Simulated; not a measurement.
ZrO2 (fluorite, Fm-3m) under volume change, plane-wave PAW LDA, scaled uniformly.

```json
[
 {"V (Å³/atom)": "9.629", "E − E(relaxed) (meV/atom)": "85.3", "P (GPa)": "31.13", "gap on the k-mesh (eV)": "3.59"},
 {"V (Å³/atom)": "9.946", "E − E(relaxed) (meV/atom)": "35.9", "P (GPa)": "19.09", "gap on the k-mesh (eV)": "3.51"},
 {"V (Å³/atom)": "10.264", "E − E(relaxed) (meV/atom)": "8.5", "P (GPa)": "8.80", "gap on the k-mesh (eV)": "3.43"},
 {"V (Å³/atom)": "10.581", "E − E(relaxed) (meV/atom)": "0.0", "P (GPa)": "0.00", "gap on the k-mesh (eV)": "3.35"},
 {"V (Å³/atom)": "10.899", "E − E(relaxed) (meV/atom)": "7.7", "P (GPa)": "-7.54", "gap on the k-mesh (eV)": "3.27"},
 {"V (Å³/atom)": "11.216", "E − E(relaxed) (meV/atom)": "29.1", "P (GPa)": "-13.98", "gap on the k-mesh (eV)": "3.19"},
 {"V (Å³/atom)": "11.534", "E − E(relaxed) (meV/atom)": "62.5", "P (GPa)": "-19.49", "gap on the k-mesh (eV)": "3.12"}
]
```

Question: What does a third-order Birch–Murnaghan fit give for V₀, B₀ and B′?

Answer: V₀ = 10.58 Å³/atom, B₀ = 271 GPa, B′ = 4.2.

Question: How does the gap respond to pressure near equilibrium?

Answer: dE_g/d ln V ≈ -2.6 eV, so dE_g/dP = −(dE_g/d ln V)/B₀ ≈ 9.6 meV/GPa (for the gap sampled on this mesh).

This is a known high-temperature phase of the composition, computed here at zero temperature. The LDA relaxation kept the symmetry of its start; its stability against distortions is not shown here. The run is not spin-polarised. Scalar-relativistic: spin–orbit coupling is off unless named, which matters more the heavier the elements.

Potentials: the later of the program's two PAW sets.
